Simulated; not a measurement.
A run. Input:

Input:
```yaml
crystal:
  lattice:
    - [-1.6524858256, 1.6524858256, 1.6524858256]
    - [1.6524858256, -1.6524858256, 1.6524858256]
    - [1.6524858256, 1.6524858256, -1.6524858256]
  atoms:
    - { symbol: Ta, position: [0.0, 0.0, 0.0] }
kpoints:
  mp_grid: { grid: [17, 17, 17] }
  band_path:
    path:
      - [[0.0, 0.0, 0.0], [0.5, -0.5, 0.5], [0.0, 0.0, 0.5], [0.0, 0.0, 0.0], [0.25, 0.25, 0.25], [0.5, -0.5, 0.5]]  # Γ-H-N-Γ-P-H
      - [[0.25, 0.25, 0.25], [0.0, 0.0, 0.5]]  # P-N
    npoints: 18
hamiltonian:
  xc: r2scan
  pseudopotentials: { kind: paw }
scf:
  n_extra_bands: 8
  convergence: { dr2_threshold: 0.0000000001 }
  occupations: { method: gaussian, width: 0.1 }
checkpoint: { write: metal.run }
output:
  forces: true
  stress: true
  eigenvalues: true
  cutoff_correction: 700 eV
  dos:
    e_range: [-15.0, 12.0]
    de: 0.05
    nscf_kmesh: { grid: [26, 26, 26] }
    projected: { site_lists: { cell: [Ta] } }
```

Output (shortened):

```
Pseudopotential: Ta, paw, valence charge 13
Functional definition: r2SCAN
Crystal: 1 atoms, lattice volume = 18.050 Å³
Basis set: ecut = 500 eV, 459 PW (Γ), exchange–correlation on 96×96×96 points (64 copies of the dense FFT grid, shifted against one another)
Bands: 15, of which v1, the nominal top of the filled ones, is band 7 counted from 1 (6 counted from 0)
Symmetry: 48 space group operations
Space group: Im-3m (ITA 229), of the structure as read, at distance tolerance 2.6e-5 Å
k-points: 165 of 4913
SCF iter   1: F=—  HF=-9944.304180 eV  |F-HF|=—  |Δ(HF+E_count)|=         —  Δρ=6.11e-3  dr2=1.73e-3  dr2_τ=1.53e-2  ethr=1.77e-3  ⟨swp⟩=5.4  Hψ=13475  notcnv=0  defer=51
preconditioner: auto → none
SCF iter   2: F=—  HF=-9944.321313 eV  |F-HF|=—  |Δ(HF+E_count)|=   1.71e-2  Δρ=3.54e-3  dr2=7.15e-4  dr2_τ=2.20e-4  ethr=1.33e-5  ⟨swp⟩=2.6  Hψ=5635  notcnv=0  defer=383
SCF iter   3: F=—  HF=-9944.322124 eV  |F-HF|=—  |Δ(HF+E_count)|=   8.11e-4  Δρ=6.16e-4  dr2=3.26e-5  dr2_τ=2.26e-5  ethr=5.50e-6  ⟨swp⟩=2.6  Hψ=3095  notcnv=0  defer=383
SCF iter   4: F=—  HF=-9944.322121 eV  |F-HF|=—  |Δ(HF+E_count)|=   3.67e-6  Δρ=1.67e-4  dr2=2.75e-6  dr2_τ=1.06e-6  ethr=2.51e-7  ⟨swp⟩=2.8  Hψ=3131  notcnv=0  defer=383
SCF iter   5: F=—  HF=-9944.322120 eV  |F-HF|=—  |Δ(HF+E_count)|=   6.54e-7  Δρ=6.45e-5  dr2=4.03e-7  dr2_τ=7.88e-8  ethr=2.11e-8  ⟨swp⟩=1.6  Hψ=2460  notcnv=0  defer=383
SCF iter   6: F=—  HF=-9944.322120 eV  |F-HF|=—  |Δ(HF+E_count)|=   2.38e-7  Δρ=2.98e-6  dr2=7.81e-10  dr2_τ=2.31e-10  ethr=3.10e-9  ⟨swp⟩=2.3  Hψ=2953  notcnv=0  defer=383
SCF iter   7: F=—  HF=-9944.322120 eV  |F-HF|=—  |Δ(HF+E_count)|=  6.11e-10  Δρ=2.26e-6  dr2=6.33e-10  dr2_τ=7.57e-11  ethr=1.00e-12  ⟨swp⟩=9.2  Hψ=10248  notcnv=0
SCF iter   8: F=-9944.322120 eV  HF=-9944.322120 eV  |F-HF|=7.28e-12  |Δ(HF+E_count)|=  1.13e-10  Δρ=4.69e-7  dr2=2.49e-11  dr2_τ=3.09e-12  ethr=1.00e-12  ⟨swp⟩=2.9  Hψ=7718  notcnv=0
SCF 1 converged in 8 iterations: F = -9944.322120 eV  dr2 = 2.49e-11
NSCF: frozen V_eff on 110 k-points
NSCF: frozen V_eff on 511 k-points
SCF converged after 8 iterations
Free energy (F): -9944.322120 eV
Harris-Foulkes:  -9944.322120 eV  (|F-HF|=7.28e-12)
Internal energy: -9944.315580 eV  (E = F + TS)
E sigma→0 (E₀):  -9944.318850 eV
Entropy (-TS):   -0.006540 eV (-6.540 meV/atom)
Estimated correction to a cutoff of 700 eV: -0.003318 eV
Fermi energy:    18.443818 eV
--- Per-component energies (eV) ---
  E_band       = -117.075559
  E_kinetic    = 366.917177
  E_local      = -548.798912  (includes V_loc(G=0)·N_el)
  E_nonlocal   = 14.988993
  E_hartree    = 190.564019
  E_xc         = -204.399164
  E_vxc        = -222.049554  (∫ρ·V_xc dr)
  E_paw        = -8422.998450  (= ΣΔE_a)
  E_vpaw       = -120.481385  (= ΣTr[D̂ρ^β])
  E_aug_tail   = 0.000085  (compensation charges beyond the density's cutoff)
  E_vtau       = 11.219934  (kinetic-family band-sum trace: ∫τ·v_τ [+ j·A + Jᵃ·Aᵃ] dr)
  E_ewald      = -1339.833048
  E_core_change = -0.756280  (= ΣΔE_core)
  E_smearing   = -0.006540  (= −TS)
  E_closure    = 0.000000  (closes the sum)
  Σ components = -9944.322120   (vs F -9944.322120, Δ=0.00e0)
  [band-id]    e_kinetic+e_local+e_nonlocal+2·e_hartree+e_vxc+e_vpaw+e_augmentation_tail+e_vtau = -117.075623   (vs E_band -117.075559, Δ=-6.41e-5)
--- Forces (eV/Å), atoms counted from 1 ---
  atom   1  Ta     0.00000000     0.00000000     0.00000000
  max |Σ_I F_I| component: 0.0 eV/Å
--- Stress (GPa, compression-positive) ---
       -0.003259       0.000000       0.000000
        0.000000      -0.003259       0.000000
        0.000000       0.000000      -0.003259
  P = ⅓ Tr σ = -0.0033 GPa (-0.033 kbar)
--- Band table (eV; the first three rows and the last of 165) ---
  k-point 0: bands = ["-50.4686", "-15.7360", "-15.7360", "-15.7360", "10.1529", "19.2807", "19.2807", "19.2807", "22.7586", "22.7586", "33.7116", "33.7116", "33.7116", "45.3177", "45.3177"]
  k-point 1: bands = ["-50.4644", "-15.7810", "-15.7497", "-15.7363", "10.3133", "19.1737", "19.2480", "19.4371", "22.5815", "22.7572", "33.8565", "33.9903", "34.1337", "43.8838", "44.7146"]
  k-point 2: bands = ["-50.4523", "-15.9084", "-15.7889", "-15.7370", "10.7762", "18.8821", "19.1096", "19.9007", "22.2278", "22.7635", "34.2119", "34.7947", "35.1770", "41.9492", "43.2707"]
  k-point 164: bands = ["-50.2518", "-16.5860", "-16.5779", "-16.5779", "14.5527", "14.5698", "24.9838", "24.9838", "25.4506", "27.1258", "28.0257", "28.0257", "35.6097", "41.8437", "41.9689"]
```

Cost: around 17 core-seconds (rough) on shared cores.

The cell was relaxed with r²SCAN under the symmetry of its start. The run is not spin-polarised. Spin–orbit coupling is left out wherever it is not named.

Potentials: the later of the program's two PAW sets.

The program is a plane-wave DFT code.
